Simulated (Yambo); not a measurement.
Yambo run on a free-standing BN monolayer (symmetry P-6m2, slab cell 13.0 Å high). The wavefunctions come from this Quantum ESPRESSO step (PBEsol, PseudoDojo standard norm-conserving files, scalar-relativistic):

```
&CONTROL
  calculation = 'nscf'
  pseudo_dir = './pseudo'
  outdir = './out'
/
&SYSTEM
  ibrav = 0
  nat = 2
  ntyp = 2
  ecutwfc = 84.0
  ecutrho = 336.0
  occupations = 'fixed'
  force_symmorphic = .true.
  nbnd = 63
  assume_isolated = '2D'
/
&ELECTRONS
  conv_thr = 2e-09
  diago_full_acc = .true.
  diago_thr_init = 1e-08
/
ATOMIC_SPECIES
B 10.8100 B.upf
N 14.0070 N.upf
CELL_PARAMETERS angstrom
  2.505079726337   0.000000000000   0.000000000000
 -1.252539863169   2.169462681513   0.000000000000
  0.000000000000   0.000000000000  13.000000000000
ATOMIC_POSITIONS crystal
B   0.000000000000   0.000000000000   0.000000000000
N   0.333333333333   0.666666666667   0.000000000000
K_POINTS automatic
12 12 1 0 0 0
```

Yambo input:

```
rim_cut
gw0
dyson
el_el_corr
HF_and_locXC
ppa
em1d
rim_w
RandQpts= 1000000
RandGvec= 2 Ry
CUTGeo= "slab z"
EXXRLvcs= 84 Ry
VXCRLvcs= 336 Ry
Chimod= "HARTREE"
% BndsRnXp
 1 | 62 |
%
NGsBlkXp= 8 Ry
% LongDrXp
 1.0 | 1.0 | 0.0 |
%
RandGvecW= 1000 mRy
PPAPntXp= 27.2114 eV
% GbndRnge
 1 | 62 |
%
GTermKind= "BG"
DysSolver= "n"
ExtendOut
% QPkrange
 1 | 1 | 4 | 5 |
 7 | 7 | 4 | 5 |
 19 | 19 | 4 | 5 |
%
```

k points by index: 1 = Γ, 7 = M, 19 = K.

Table of the .qp output:

```
#    K-point    Band    Eo [eV]    E [eV]    E-Eo [eV]    Vxc [eV]    Vnlxc [eV]    Sc|Eo [eV]    Sc|E [eV]    dSc/dw|Eo [eV]    Re(Z)    Im(Z)
#
    1    4    -1.318275    -2.755398    -1.437123    -18.20774    -22.77906    2.810170    3.134205    -6.134968    0.816021    -0.001233
    1    5    4.881061    5.511262    0.630201    -3.959908    -1.478007    -1.790604    -1.851700    -2.637704    0.911631    -0.845763E-3
    7    4    -0.914961    -2.258335    -1.343374    -15.50058    -19.27743    2.122036    2.433479    -6.308065    0.811807    -0.001296
    7    5    4.760993    6.233934    1.472940    -10.95789    -5.912835    -3.295390    -3.572116    -5.111899    0.841849    -0.001166
    19    4    0.000000    -1.185022    -1.185022    -16.46535    -19.91284    1.990265    2.262462    -6.249891    0.813218    -0.001255
    19    5    4.652020    6.135714    1.483694    -10.94035    -5.644487    -3.523355    -3.812166    -5.296470    0.837069    -0.001194
```
(The two width columns are left out.) Convergence of these settings isn't established.

Geometry relaxed with PBEsol.
